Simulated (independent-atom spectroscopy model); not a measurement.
Calculated for a thin film: kinematic factor at the mean atomic weight, Rutherford cross section in the laboratory frame with L'Ecuyer screening, area = atoms × cross section. Energy loss, isotope splitting and nuclear resonances are left out, resolution is ideal, and atoms about as light as the ion give no peak. Conditions: 1.5 MeV ⁴He ions, scattering angle 150°.

**Question.** Which composition gives this spectrum?

| energy (keV) | relative intensity |
| --- | --- |
| 1193 | 20.8 |
| 1368 | 100.0 |

In this model the signal per atom, relative to the largest, is 0.208 for the peak at 1193, 1.00 for the peak at 1368.

A. Dy₂Zn₁₇
B. Dy₃Zn₁₁
C. DyZn
D. Dy₆Zn₂₃

**Answer.** C. Assignments: 1193 Zn, 1368 Dy. Intensity over signal per atom gives Zn 20.8/0.208 ≈ 100, Dy 100.0/1.00 ≈ 100, in the ratio 1 : 1.
